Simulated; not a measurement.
Screening note. Quarter-wave mirrors, gratings and waveguides shrink as index contrast grows, but a high index comes with a small gap.

α-quartz SiO2 serves as the reference. Wavelength 1064 nm (photon energy 1.17 eV). Each row is paired with the reference in a quarter-wave stack; only crystals with a computed gap above the photon energy were drawn.

Where the numbers come from: ε∞: r²SCAN, linear response, mean over directions (which differ by under 30 %); gap: HSE06, on its own or a semilocal cell. Cells of the HSE06 gaps: its own cell for sapphire, α-quartz SiO2, FeS2; the r²SCAN cell for HfSiO4.

Run without spin polarisation: FeS2. Spin–orbit coupling is left out unless named; it moves the gap of HfSiO4 by under 0.05 eV.

| crystal | ε∞ | E_g (eV) |
|---|---|---|
| sapphire (α-Al2O3) | 3.06 | 8.16 |
| α-quartz SiO2, reference | 2.38 | 7.69 |
| FeS2 (Pa-3) | 15.1 | 2.69 |
| HfSiO4 (I4₁/amd) | 3.71 | 7.24 |

Model: n = √ε∞; layer = λ/4n; stop band = (4/π) arcsin(|n − n_ref|/(n + n_ref)), arcsin in radians; Moss product n⁴E_g.

**Question.** From the table, find n, quarter wave, stop-band width and Moss product for HfSiO4.

**Answer.** 
n = √3.71 = 1.926; quarter wave: 1064/(4 × 1.926) = 138 nm; stop-band width: 127.3 × arcsin(|1.926 − 1.543|/(1.926 + 1.543)) = 14.1 % of the centre frequency; Moss product: 1.926⁴ × 7.24 = 100 eV.

**Question.** Put the candidates in order of stop-band width, highest first.

**Answer.** The same steps for every row:

```csv
crystal,n,quarter wave (nm),stop band (% of the centre frequency),n⁴E_g (eV)
sapphire (α-Al2O3),1.749,152,8.0,76
"α-quartz SiO2, reference",1.543,172,0.0,44
FeS2 (Pa-3),3.886,68,56.8,610
HfSiO4 (I4₁/amd),1.926,138,14.1,100
```

In order of stop-band width, highest first: FeS2 (56.8 ± 1.5), HfSiO4 (14.1 ± 1.6), sapphire (8.0 ± 1.6). The ± follows from allowances picked for this note (ε∞ 5 %, 0.25 % of the centre frequency on the figure itself), carried to first order and added in quadrature, each row's own inputs moving alone; ≈ joins neighbours closer than their two ± added in quadrature.

By the computed gaps, two-photon absorption (gap under 2.33 eV) is open in no row. For FeS2 (pyrite) this misleads: HSE06 puts its gap far too high, and the measured gap lies below the photon energy. Real pyrite absorbs at 1064 nm, so its wide stop band is of no use there, and its Moss product is too large. The Moss product runs from 44 to 610 eV, so it is a rough rule; rows at the high end give the most index for their gap.

ε∞ is the long-wavelength electronic value; dispersion raises indices towards the gap. HSE06 gaps come from coarse meshes and special points. Where several phases of a formula are at hand, those over 0.1 eV/atom above the lowest were not drawn (by r²SCAN where it compared them, else by the largest value; a layered or molecular lowest phase counts only with a dispersion term); other phases could lie lower still. Crystals of Pb, Bi, Tl or Hg, those whose gap spin–orbit coupling moves by over 0.3 eV, and those of Te, I or Sb with no such test at hand were not drawn. Values belong to the structures named, which need not be the stable ones; other polymorphs differ. The rows are a sample and no shortlist: familiar crystals first, some related and some not, whatever their agreement with measurement; tables with many equal figures were not kept. Limits of the draw: gap 0.2 eV or more above the photon energy; for ε, a gap over 0.5 eV at its level, values under 300, no layered crystals; no unfamiliar magnets, and cubic perovskites only if shown or known to be stable. As a rule kept out of such tables: 4f compounds, open-shell compounds run without a Hubbard term, cells found unstable in the tests at hand, cells close to a higher symmetry, and runs set to a pressure or over 12 % in volume from the crystal's fullest run.
